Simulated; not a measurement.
Given:

SrRuO$_{3}$:
```xyz
5
Lattice="3.9227 0.0000 0.0000 0.0000 3.9227 0.0000 0.0000 0.0000 3.9227" Properties=species:S:1:pos:R:3 pbc="T T T"
Sr     1.9613     1.9613     1.9613
Ru     0.0000     0.0000     0.0000
O      1.9613     0.0000     0.0000
O      0.0000     1.9613     0.0000
O      0.0000     0.0000     1.9613
```
The run is spin-polarised.

This is the HSE06-relaxed structure.

Task: All from DFT-HSE06 with PAW potentials, unless another level is named. Predict the Bader charges.

Result: Sr +1.65, Ru +1.90, O -1.19 e.

Task: What about the net moment?

Result: 0.43 μB per atom.

Space group Pm-3m (cubic perovskite). The first step of the workflow began from a Materials Project structure, measured or hypothetical; the Crystallography Open Database copy checked does not list it. COD files the formula under space group No. 62. Its standing as an ambient phase is unchecked. Symmetry was held in the HSE06 relaxation; whether a distortion lowers the energy is not shown. Magnetic state: ferromagnetic, chosen from 4 collinear starts compared on coarse meshes with r²SCAN (ties went to the first, and starts can fall back to one state), not a proven ground state. Other orbital occupations within this spin state were not tried. The hybrid run found no gap, on a coarse k-mesh.

Potentials: the earlier of the program's two PAW sets.
